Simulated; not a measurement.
A starting guess for Ca:

```yaml
crystal:
  lattice:
    - [-2.24000, 2.24000, 2.24000]
    - [2.24000, -2.24000, 2.24000]
    - [2.24000, 2.24000, -2.24000]
  atoms:
    - { symbol: Ca, position: [0.00000, 0.00000, 0.00000] }
```

Task: What pressure does r²SCAN+D4 (plane waves, PAW) find here?

Result: -0.8 GPa.

Task: Cell and atoms are relaxed under the start's symmetry. What changes?

Result: The volume shrinks by 4.8 % and the energy changes by -6 meV/atom; space group Im-3m. Structure at the end of this first relaxation, on a coarse k-mesh:
```yaml
crystal:
  lattice:
    - [-2.20337, 2.20337, 2.20337]
    - [2.20337, -2.20337, 2.20337]
    - [2.20337, 2.20337, -2.20337]
  atoms:
    - { symbol: Ca, position: [0.00000, 0.00000, 0.00000] }
```

This is a known high-temperature phase of the composition, computed here at zero pressure and temperature. Symmetry was held in the r²SCAN+D4 relaxation; whether a distortion lowers the energy is not shown. The pairwise dispersion correction was not fitted to metals.

Potentials: the later of the program's two PAW sets.
